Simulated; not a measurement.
The relaxed structure here is a generated cell of Hf: the first start was made by placing the elements on the sites of a structure type, and the end was not matched to a known phase here, so it may be hypothetical. Known forms of Hf include space group No. 194.

A relaxed structure of Hf. Space group Fm-3m (No. 225), fcc (Cu type). All values below come from r2SCAN (plane waves to 500 eV, PAW, scalar-relativistic).

```cif
data_Hf
_chemical_formula_sum 'Hf1'
_space_group_name_H-M_alt 'P 1'
_space_group_IT_number 1
_cell_length_a 3.16639
_cell_length_b 3.16639
_cell_length_c 3.16639
_cell_angle_alpha 60.000
_cell_angle_beta 60.000
_cell_angle_gamma 60.000
loop_
_space_group_symop_operation_xyz
  'x, y, z'
loop_
_atom_site_label
_atom_site_type_symbol
_atom_site_fract_x
_atom_site_fract_y
_atom_site_fract_z
_atom_site_occupancy
Hf1 Hf 0.00000 0.00000 0.00000 1
```

```yaml
volume_per_atom: 22.45 Å³
density: 13.20 g/cm³
band_gap: no gap (metallic)
Density of states at the Fermi level: about 1.3 states/eV/atom (0.05 eV Fermi–Dirac broadening, 18×18×18 k-mesh)
shortest_distances: Hf–Hf 3.17 Å
k-mesh: 18×18×18
```

Band energies at high-symmetry points (eV from the Fermi level; labels of this space group; no spin-orbit coupling), from −5 eV up to 4.3 eV:

```
point                energies
-----  ----------------------
Γ              1.57 1.57 1.57
X            -3.33 -2.18 2.47
U            -2.24 -1.51 0.80
K            -2.24 -1.51 0.80
L        -3.74 0.39 1.38 1.38
W      -1.83 -0.43 -0.43 2.80
```

No spin polarisation in the result.

The run could not lose the symmetry of its start, so the end can be a saddle point.
